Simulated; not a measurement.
Consider the following.

C:
```yaml
crystal:
  lattice:
    - [2.59235, 0.00000, 0.00000]
    - [-1.29618, 2.24504, 0.00000]
    - [0.00000, 0.00000, 2.78298]
  atoms:
    - { symbol: C, position: [0.50000, 0.00000, 0.00000] }
    - { symbol: C, position: [0.00000, 0.50000, 0.66667] }
    - { symbol: C, position: [0.50000, 0.50000, 0.33333] }
```

This is the PBEsol-relaxed structure. Tensor components refer to the Cartesian frame of this cell.

Task: All from plane-wave PAW PBEsol, unless another level is named. Predict the piezoelectric stress constants (proper, relaxed ions, C/m²).

Result: e14 = 0.12, e25 = -0.12.

Task: Give the Hill bulk and shear moduli.

Result: 448 and 556 GPa.

Task: What about the highest zone-centre frequency?

Result: 1131 cm⁻¹.

Space group P6_222. The start of the workflow was typed in or built on a structure type; neither database checked (COD, Materials Project) lists it. It is not the phase usual at ambient conditions (space group No. 194, 227). The cell was relaxed with PBEsol under the symmetry of its start; phonons on a q-mesh show no instability.

Potentials: the earlier of the program's two PAW sets. The files were generated under PBE; for other functionals the program regenerates the frozen cores, and for LDA and PBEsol the local potential too.
